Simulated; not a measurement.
In DFT-PBEsol with PAW potentials, CdSe in the hexagonal phase (P6_3mc; Pearson symbol hP12) relaxes to a = 4.301 Å, c = 21.067 Å. Cd on 2a has 4 nearest neighbours from 2.63 Å (tetrahedral); Cd on 2b has 4 nearest neighbours from 2.63 Å (tetrahedral); Cd on 2b has 4 nearest neighbours from 2.63 Å (tetrahedral); Se on 2a has 4 nearest neighbours from 2.63 Å (tetrahedral). Its formation energy from the elements is -55 kJ/mol-atom, with no fitted shifts.

It is gapped at this level: 0.50 eV (direct). The valence maximum lies at Γ and the conduction minimum at Γ. The screened hybrid HSE06 puts the gap at 1.57 eV. Gap from PBEsol with spin–orbit coupling: 0.38 eV. Electrons at the band edge weigh 0.050 mₑ (isotropic).

An equation-of-state fit gives a bulk modulus of 52.0 GPa. The relaxed-ion elastic constants in GPa are C11 = 74.0, C12 = 44.5, C13 = 37.1, C33 = 82.1, C44 = 13.2. The elastic constants imply a Debye temperature near 182 K.

The cell is a constructed one: a structure type filled with these elements. Its sites differ from those of the usual phase in this space group: another stacking or structure type. Symmetry was held in the PBEsol relaxation; its stability against distortions is not shown here. The references are the lowest solids computed at this level, not always the standard phases. Spin–orbit coupling is left out wherever it is not named.

Potentials: the later of the program's two PAW sets.
